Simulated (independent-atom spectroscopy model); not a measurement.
Simulated: angle-resolved photoelectron peak ratio of a uniform film on a substrate, with effective attenuation lengths from TPP-2M inelastic mean free paths (nominal band gaps) corrected for elastic scattering by the single-scattering albedo, Dirac-Hartree-Slater cross sections, magic-angle geometry in the dipole approximation. Angles are from the surface normal. Film In (7.02 g/cm³) on Si (2.33 g/cm³), photon energy 1486.7 eV, peaks In 3d5/2 (film) and Si 2s (substrate).

Attenuation lengths: 1.99 nm for the film peak in the film, 2.46 nm for the substrate peak in the film and 2.75 nm in the substrate.

Question: The model is R = R∞·[1 − exp(−d/(L_f cos θ))]/exp(−d/(L_s cos θ)), with L_f and L_s the lengths of the film and substrate peaks in the film, and R∞ = 7.298 the ratio of the two bulk signals. How thick is the film?

```
emission angle (°)  film/substrate ratio
                 0                  49.0
                10                  50.7
                20                  56.5
                30                  68.7
                40                  94.5
                45                   119
                50                   159
                55                   232
```

Answer: d = 4.9 nm. At normal emission 1 − exp(−d/L_f) = 0.915 and exp(−d/L_s) = 0.136, which gives R ≈ 49.0.
